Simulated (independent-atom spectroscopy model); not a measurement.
# Cd: photoelectron survey

Material: Cd, density 8.648 g/cm³ (from a cell in the Crystallography Open Database). Simulated survey. Each area is atoms × Dirac-Hartree-Slater cross section × dipole angular factor (unpolarised light) × TPP-2M mean free path, with flat transmission and tabulated elemental binding energies, so there are no chemical shifts. The TPP-2M gap parameter is set to 0, which shortens the paths if the solid is an insulator. At this photon energy non-dipole terms are ignored and TPP-2M is extrapolated. Listed are full shells bound by more than 14 eV, with kinetic energy above 150 eV and area above 1 % of the strongest (a doublet is listed only if both partners pass the cuts on binding and kinetic energy, and then whole if its stronger partner passes 1 %); Auger lines and the 2s levels of N, O and F are left out, and shallow levels are bands in real solids.

Input settings:

```yaml
task: "xps"
elements: ["Cd"]
counts: [1]
density: 8.648   # g/cm^3
photon_energy: 9251.7   # eV
source_analyser_angle: 45   # deg
valence_electrons: 12
tpp_gap_parameter: 0.0   # eV
```

Conditions: photon energy 9251.7 eV, 45° between source and analyser.

```csv
binding energy (eV),assignment,relative intensity
63.9,Cd 4p,6.3
109.8,Cd 4s,3.7
405.2,Cd 3d5/2,5.0
411.9,Cd 3d3/2,3.6
618.4,Cd 3p3/2,22.4
652.6,Cd 3p1/2,13.0
772.0,Cd 3s,17.6
3538.0,Cd 2p3/2,100.0
3727.0,Cd 2p1/2,57.1
4018.0,Cd 2s,60.1
```
